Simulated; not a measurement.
AgI (rock salt, Fm-3m) at seven volumes, plane-wave PAW LDA, shape and atoms relaxed at each. One row is withheld.

| V (Å³/atom) | P (GPa) |
|---|---|
| 23.358 | 6.75 |
| 24.128 | 4.06 |
| 24.898 | ? |
| 25.668 | -0.01 |
| 26.439 | -1.53 |
| 27.209 | -2.79 |
| 27.979 | -3.82 |

Question: Fit the shown pressures and predict the withheld one.

Answer: P = (3/2)B₀(x^(7/2) − x^(5/2))[1 + (3/4)(B′ − 4)(x − 1)] with x = (V₀/V)^(2/3). Least squares on the six rows gives V₀ = 25.664 Å³/atom, B₀ = 55.7 GPa, B′ = 5.35. At V = 24.898, x = 1.0204 and P = 1.83 GPa. The run itself gave 1.84 GPa.

This is a known high-pressure phase of the composition, computed here at zero temperature and at the pressures in the table. Symmetry was held in the LDA relaxation; phonons on a q-mesh show weakly imaginary modes. The run is not spin-polarised. The rock-salt cell came from an earlier relaxation that started from an orthorhombic (Pnma) cell and changed the volume per atom by -16 %. Spin–orbit coupling is left out wherever it is not named.

Potentials: the later of the program's two PAW sets.
